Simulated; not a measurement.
```cif
data_Ga3N3
_chemical_formula_sum 'Ga3 N3'
_space_group_name_H-M_alt 'P6222'
_space_group_IT_number 180
_space_group_name_Hall 'P 62 2 (0 0 4)'
_cell_length_a 3.16359
_cell_length_b 3.16359
_cell_length_c 7.43898
_cell_angle_alpha 90.000
_cell_angle_beta 90.000
_cell_angle_gamma 120.000
loop_
_atom_site_label
_atom_site_type_symbol
_atom_site_symmetry_multiplicity
_atom_site_Wyckoff_symbol
_atom_site_fract_x
_atom_site_fract_y
_atom_site_fract_z
_atom_site_occupancy
Ga1 Ga 3 d 0.50000 0.00000 0.50000 1
N1 N 3 c 0.50000 0.00000 0.00000 1
```

Problem. How many optical modes are there at Γ, of which symmetry, and which show in IR and Raman spectra?

Solution. Point group 622, 6 atoms in the primitive cell, 18 modes. Γ = 2A2 + 2B1 + 2B2 + 4E1 + 2E2. Acoustic: A2 + E1. IR active: A2 + 3E1. Raman active: 3E1 + 2E2. Silent: 2B1 + 2B2. (Labels as in phonopy's character tables, standard setting.)

Relaxed structure: PBE, not spin-polarised, no dispersion term. These elements were put into this structure type; it need not be a real phase. By spglib and pymatgen, symprec 0.01 Å.
